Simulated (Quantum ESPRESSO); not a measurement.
Electric field gradients in MoF$_{6}$ (changed cell)

```yaml
crystal:
  lattice:
    - [-3.15151, 3.15151, 3.19902]
    - [3.15151, -3.15151, 3.19902]
    - [3.15151, 3.15151, -3.19902]
  atoms:
    - { symbol: Mo, position: [0.00000, 0.00000, 0.00000] }
    - { symbol: F, position: [0.71199, 0.71199, 0.00000] }
    - { symbol: F, position: [0.28801, 0.28801, 0.00000] }
    - { symbol: F, position: [0.00000, 0.70801, 0.70801] }
    - { symbol: F, position: [0.00000, 0.29199, 0.29199] }
    - { symbol: F, position: [0.70801, 0.00000, 0.70801] }
    - { symbol: F, position: [0.29199, 0.00000, 0.29199] }
```
The cell was made here from a computed Materials Project entry: strained by +1 % along the cube axis and by -0.5 % across it, atoms relaxed (PBE without dispersion, pw.x of a modified build of Quantum ESPRESSO, symmetry kept). The parent is MoF6 in Im-3m; whether this form has been observed was not checked. Stability against distortions was not tested. The run has no spin polarisation.

Computed: field gradients by a PBE PAW density (pw.x of Quantum ESPRESSO, JTH datasets) with the all-electron reconstruction of Petrilli and co-workers, 22.5 Ha, k-mesh 5×5×5 through Γ.

| site | site symmetry | Vzz (a.u.) | η_Q | ∣C_Q∣ (MHz) |
|---|---|---|---|---|
| Mo (atom 1) | 4/mmm | 0.040 | 0.00 | 0.21 (⁹⁵Mo) |
| F1 (atoms 2, 3) | 4mm | 0.393 | 0.00 | – |
| F2 (atoms 4, 5, 6, 7) | m2m | 0.379 | 0.02 | – |

Quadrupole moments taken as inputs (sizes, barn, from the tables of PySCF and pymatgen): ⁹⁵Mo 0.022.

Convention: |Vzz| is the largest principal value, η_Q = (Vxx − Vyy)/Vzz, |C_Q| = |eQVzz/h|. Cores are frozen. Against all-electron runs on small test molecules, this scheme's |Vzz| missed by +6 % on Mo, −6 to +4 % (−29 % in KF) on F.
